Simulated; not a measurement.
## YZn: relaxation

The input file (plane waves):

```yaml
crystal:
  lattice:
    - [3.472059, 0.0, 0.0]
    - [0.0, 3.472059, 0.0]
    - [0.0, 0.0, 3.472059]
  atoms:
    - { symbol: "Y", position: [0.5, 0.5, 0.5] }
    - { symbol: Zn, position: [0.0, 0.0, 0.0] }
  symmetry: { tolerance: 0.0003 }
kpoints:
  mp_grid: { grid: [10, 10, 10], shift: [0, 0, 0] }
magnetization:
  spin_polarized: false
scf:
  occupations: { method: fermi_dirac }
  lower_state_search: "off"
hamiltonian:
  pseudopotentials: { kind: paw }
  xc: r2scan
basis:
  ecutwfc: 500
  fft_grid_basis: typed
relax:
  max_steps: 40
  cell: { p_target: 0.0 }
output:
  forces: true
  stress: true
  eigenvalues: true
  bader: true
  populations: true
  elf: true
  write_potential: true
  volumetric_format: npy
  dos:
    e_range: [-12, 8]
    de: 0.05
    projected: { site_lists: { "Y": ["Y"], Zn: [Zn] } }
checkpoint:
  read: saved_state
```

Run with:

```bash
dft run input.yaml --threads 2 --pin off --max-ram 3584MiB --backend cpu --events-out ev --progress --plain --runs-dir out
```

Origin of the cell: a known structure type with other elements, at an estimated volume, so it need not be a known compound.

The smearing width isn't typed, so it takes its default of 0.1 eV.

The saved state is a converged single point of the same cell.

Steps («new basis» is an SCF on plane waves selected anew at the same cell):

```json
{"step": "1", "ΔF (meV/atom)": "0.0", "max force component (eV/Å)": "0.000", "P (GPa)": "6.01", "volume (Å³)": "41.86", "SCF iterations": "6", "step was": "accepted"}
{"step": "2", "ΔF (meV/atom)": "-18.3", "max force component (eV/Å)": "0.000", "P (GPa)": "-2.97", "volume (Å³)": "47.63", "SCF iterations": "8", "step was": "accepted"}
{"step": "3", "ΔF (meV/atom)": "-29.6", "max force component (eV/Å)": "0.000", "P (GPa)": "-0.36", "volume (Å³)": "45.55", "SCF iterations": "6", "step was": "accepted"}
{"step": "4", "ΔF (meV/atom)": "-29.8", "max force component (eV/Å)": "0.000", "P (GPa)": "-0.02", "volume (Å³)": "45.30", "SCF iterations": "5", "step was": "accepted"}
{"step": "5", "ΔF (meV/atom)": "-30.3", "max force component (eV/Å)": "0.000", "P (GPa)": "0.00", "volume (Å³)": "45.30", "SCF iterations": "7", "step was": "new basis"}
```

Step 1, with forces in eV/Å:

```xyz
2
Lattice="3.472 0.000 0.000 0.000 3.472 0.000 0.000 0.000 3.472" Properties=species:S:1:pos:R:3:forces:R:3 pbc="T T T" step=1
Y     1.736    1.736    1.736    0.000    0.000    0.000
Zn    0.000    0.000    0.000    0.000    0.000    0.000
```

Step 2, with forces in eV/Å:

```xyz
2
Lattice="3.625 0.000 0.000 0.000 3.625 0.000 0.000 0.000 3.625" Properties=species:S:1:pos:R:3:forces:R:3 pbc="T T T" step=2
Y     1.812    1.812    1.812    0.000    0.000    0.000
Zn    0.000    0.000    0.000    0.000    0.000    0.000
```

Step 3, with forces in eV/Å:

```xyz
2
Lattice="3.571 0.000 0.000 0.000 3.571 0.000 0.000 0.000 3.571" Properties=species:S:1:pos:R:3:forces:R:3 pbc="T T T" step=3
Y     1.786    1.786    1.786    0.000    0.000    0.000
Zn    0.000    0.000    0.000    0.000    0.000    0.000
```

Step 5, with forces in eV/Å:

```xyz
2
Lattice="3.565 0.000 0.000 0.000 3.565 0.000 0.000 0.000 3.565" Properties=species:S:1:pos:R:3:forces:R:3 pbc="T T T" step=5
Y     1.782    1.782    1.782    0.000    0.000    0.000
Zn    0.000    0.000    0.000    0.000    0.000    0.000
```

```yaml
Free_energy_lowered_by: 30.3 meV/atom
Volume_change: 8.24 %
Final_pressure: 0.00 GPa
Relaxation_steps_listed: 5
```

Caveats: no moments, though an odd count or open d shells may carry them; the relaxation held the start's symmetry, so the end may be a saddle point.

The run took 24 s on 2 threads of Arm Neoverse V1, on a shared host, peak memory 0.46 GiB, from a saved density.
